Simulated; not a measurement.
CdTe (zinc blende, F-43m) at seven volumes, plane-wave PAW PBE, scaled uniformly. One row is withheld.

| V (Å³/atom) | P (GPa) | gap on the k-mesh (eV) |
|---|---|---|
| 32.975 | 4.16 | 0.87 |
| 34.062 | ? | ? |
| 35.149 | 1.15 | 0.67 |
| 36.236 | 0.00 | 0.58 |
| 37.323 | -0.97 | 0.50 |
| 38.410 | -1.78 | 0.42 |
| 39.497 | -2.46 | 0.34 |

**Question.** Fit the shown pressures and predict the withheld one.

**Answer.** P = (3/2)B₀(x^(7/2) − x^(5/2))[1 + (3/4)(B′ − 4)(x − 1)] with x = (V₀/V)^(2/3). Least squares on the six rows gives V₀ = 36.234 Å³/atom, B₀ = 35.1 GPa, B′ = 4.83. At V = 34.062, x = 1.0421 and P = 2.52 GPa. The run itself gave 2.53 GPa.

**Question.** Do the same for the gap.

**Answer.** A parabola in y = ln(V/V₀) gives E_g = 0.58 + (-2.9)y + (1)y² eV, coefficients rounded; at y = -0.0618 the unrounded fit gives 0.77 eV. The run gave 0.77 eV.

Symmetry was held in the PBE relaxation; of distortions, only those at the zone centre were tested. Spin–orbit coupling is left out wherever it is not named.

Potentials: the later of the program's two PAW sets.
